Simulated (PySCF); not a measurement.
A molecule has these computed properties:

```
Property                                                                                              Value
-----------------------------------------------------------------------------------------------  ----------
highest occupied level (HF/def2-TZVPD, PySCF; gas phase, geometry r2SCAN-D4/def2-TZVPD)           -15.36 eV
highest occupied level (M06-2X/def2-TZVPD, PySCF; gas phase, geometry B3LYP-D3(BJ)/def2-TZVPD)    -13.67 eV
highest occupied level (PBE/def2-TZVPD, PySCF; gas phase, geometry r2SCAN-D4/def2-TZVPD)          -11.29 eV
orbital gap (HF/def2-TZVPD, PySCF; gas phase, geometry r2SCAN-D4/def2-TZVPD)                       10.33 eV
orbital gap (PBE0/def2-TZVPD, PySCF; gas phase, geometry B3LYP-D3(BJ)/def2-TZVPD)                   5.54 eV
orbital gap (PBE/def2-TZVPD, PySCF; gas phase, geometry r2SCAN-D4/def2-TZVPD)                       3.70 eV
orbital gap (M06-2X/def2-TZVPD, PySCF; gas phase, geometry r2SCAN-D4/def2-TZVPD)                    7.04 eV
mean static polarisability (M06-2X/def2-TZVPD, PySCF; gas phase, geometry r2SCAN-D4/def2-TZVPD)  32.6 bohr³
mean static polarisability (PBE/def2-TZVPD, PySCF; gas phase, geometry r2SCAN-D4/def2-TZVPD)     36.0 bohr³
```

**Question.** Which substance is it?
(A) Cl3Se+ (SMILES Cl[Se+](Cl)Cl)
(B) ClSr+ (SMILES [Cl][Sr+])
(C) FSr+ (SMILES [F][Sr+])
(D) HClSe (SMILES Cl[SeH])

**Answer.** B, ClSr+ (SMILES [Cl][Sr+]). The others differ: FSr+ (SMILES [F][Sr+]) has mean static polarisability 15.2 bohr³ (M06-2X/def2-TZVPD, PySCF; gas phase, geometry B3LYP-D3(BJ)/def2-TZVPD) and mean static polarisability 17.5 bohr³ (PBE/def2-TZVPD, PySCF; gas phase, geometry B3LYP-D3(BJ)/def2-TZVPD); Cl3Se+ (SMILES Cl[Se+](Cl)Cl) has mean static polarisability 66.0 bohr³ (M06-2X/def2-TZVPD, PySCF; gas phase, geometry PBE0-D3(BJ)/def2-SVP) and mean static polarisability 67.5 bohr³ (PBE/def2-TZVPD, PySCF; gas phase, geometry ωB97X-D3(BJ)/def2-SVP); HClSe (SMILES Cl[SeH]) has highest occupied level -5.93 eV (PBE/def2-TZVPD, PySCF; gas phase, geometry B3LYP-D3(BJ)/def2-TZVP) and orbital gap 2.40 eV (PBE/def2-TZVPD, PySCF; gas phase, geometry B3LYP-D3(BJ)/def2-TZVP).
